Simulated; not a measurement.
LaC2:
```cif
data_C4La2
_chemical_formula_sum 'La2 C4'
_space_group_name_H-M_alt 'I4/mmm'
_space_group_IT_number 139
_space_group_name_Hall '-I 4 2'
_cell_length_a 3.95120
_cell_length_b 3.95120
_cell_length_c 6.57551
_cell_angle_alpha 90.000
_cell_angle_beta 90.000
_cell_angle_gamma 90.000
loop_
_atom_site_label
_atom_site_type_symbol
_atom_site_symmetry_multiplicity
_atom_site_Wyckoff_symbol
_atom_site_fract_x
_atom_site_fract_y
_atom_site_fract_z
_atom_site_occupancy
La1 La 2 a 0.00000 0.00000 0.00000 1
C1 C 4 e 0.00000 0.00000 0.40156 1
```
(The calculation used a cell of 3 atoms; values per cell refer to that cell.)

Relaxed with PBE.

Question: Which orbitals make up the states near the Fermi level in PBE (plane waves, PAW)?

Answer: Within 0.5 eV of the Fermi level: La 5d 51 %, C 2p 31 %, La 4f 15 %. Projections are on Löwdin-orthogonalised atomic valence shells; empty p or d shells of many metals are not among them.

Question: Tabulate the density of states.

Answer: States/eV per cell of 3 atoms, in 0.25 eV bins, energy from the Fermi level.

| E (eV) | total | La 4f | C 2p | La 5d |
|---|---|---|---|---|
| -7.85 | 0.00 | 0.00 | 0.00 | 0.00 |
| -7.60 | 0.00 | 0.00 | 0.00 | 0.00 |
| -7.35 | 0.00 | 0.00 | 0.00 | 0.00 |
| -7.10 | 0.00 | 0.00 | 0.00 | 0.00 |
| -6.85 | 0.00 | 0.00 | 0.00 | 0.00 |
| -6.60 | 0.60 | 0.00 | 0.20 | 0.13 |
| -6.35 | 2.18 | 0.02 | 0.74 | 0.39 |
| -6.10 | 1.61 | 0.02 | 0.56 | 0.26 |
| -5.85 | 1.36 | 0.02 | 0.48 | 0.19 |
| -5.60 | 1.52 | 0.02 | 0.53 | 0.17 |
| -5.35 | 0.67 | 0.02 | 0.24 | 0.05 |
| -5.10 | 0.16 | 0.00 | 0.09 | 0.01 |
| -4.85 | 1.46 | 0.01 | 1.02 | 0.22 |
| -4.60 | 2.96 | 0.03 | 2.18 | 0.47 |
| -4.35 | 2.66 | 0.03 | 2.03 | 0.43 |
| -4.10 | 2.43 | 0.03 | 1.88 | 0.34 |
| -3.85 | 2.92 | 0.04 | 2.29 | 0.35 |
| -3.60 | 3.50 | 0.07 | 2.76 | 0.37 |
| -3.35 | 1.93 | 0.06 | 1.43 | 0.24 |
| -3.10 | 1.18 | 0.02 | 0.74 | 0.21 |
| -2.85 | 1.27 | 0.02 | 0.79 | 0.21 |
| -2.60 | 1.43 | 0.04 | 0.91 | 0.17 |
| -2.35 | 2.17 | 0.08 | 1.42 | 0.16 |
| -2.10 | 0.07 | 0.00 | 0.02 | 0.05 |
| -1.85 | 0.17 | 0.00 | 0.06 | 0.11 |
| -1.60 | 0.25 | 0.01 | 0.09 | 0.15 |
| -1.35 | 0.32 | 0.01 | 0.12 | 0.18 |
| -1.10 | 0.40 | 0.02 | 0.15 | 0.22 |
| -0.85 | 0.48 | 0.04 | 0.18 | 0.25 |
| -0.60 | 0.61 | 0.05 | 0.21 | 0.32 |
| -0.35 | 0.81 | 0.08 | 0.27 | 0.44 |
| -0.10 | 1.00 | 0.12 | 0.32 | 0.53 |
| 0.15 | 1.16 | 0.18 | 0.36 | 0.59 |
| 0.40 | 1.25 | 0.25 | 0.38 | 0.58 |
| 0.65 | 1.47 | 0.37 | 0.43 | 0.63 |
| 0.90 | 1.75 | 0.56 | 0.49 | 0.64 |
| 1.15 | 1.91 | 0.78 | 0.51 | 0.57 |
| 1.40 | 3.10 | 1.73 | 0.74 | 0.56 |
| 1.65 | 2.83 | 1.92 | 0.41 | 0.45 |
| 1.90 | 4.79 | 4.20 | 0.22 | 0.29 |
| 2.15 | 10.43 | 10.07 | 0.09 | 0.19 |
| 2.40 | 21.99 | 21.34 | 0.16 | 0.38 |

The workflow started from a Materials Project entry (that database holds measured and hypothetical structures alike); the Crystallography Open Database files this formula in space group No. 139, but the cells were not matched. Its standing as an ambient phase is unchecked. Symmetry was held in the PBE relaxation; its stability against distortions is not shown here. Spin–orbit coupling is left out wherever it is not named.

Potentials: the later of the program's two PAW sets.
